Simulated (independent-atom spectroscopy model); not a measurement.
**Angle-resolved photoemission from 3.5 nm ZrO₂ on MgO**

Calculated: angle-resolved photoelectron peak ratio of a uniform film on a substrate, with effective attenuation lengths from TPP-2M inelastic mean free paths (nominal band gaps) corrected for elastic scattering by the single-scattering albedo, Dirac-Hartree-Slater cross sections, magic-angle geometry in the dipole approximation. Angles are from the surface normal. Film ZrO₂ (5.56 g/cm³) on MgO (3.58 g/cm³), photon energy 1253.6 eV, peaks Zr 3p3/2 (film) and Mg 2s (substrate).

Attenuation lengths: 1.53 nm for the film peak in the film, 1.86 nm for the substrate peak in the film and 2.41 nm in the substrate.

The ratio is R = R∞·[1 − exp(−d/(L_f cos θ))]/exp(−d/(L_s cos θ)), with L_f and L_s the first two lengths and R∞ = 2.708 the ratio of the bulk signals, which holds the third.

| emission angle (°) | film/substrate ratio |
| --- | --- |
| 0 | 15.9 |
| 10 | 16.4 |
| 20 | 18.2 |
| 30 | 22.0 |
| 40 | 29.8 |
| 45 | 37.0 |
| 50 | 48.9 |
| 55 | 70.2 |
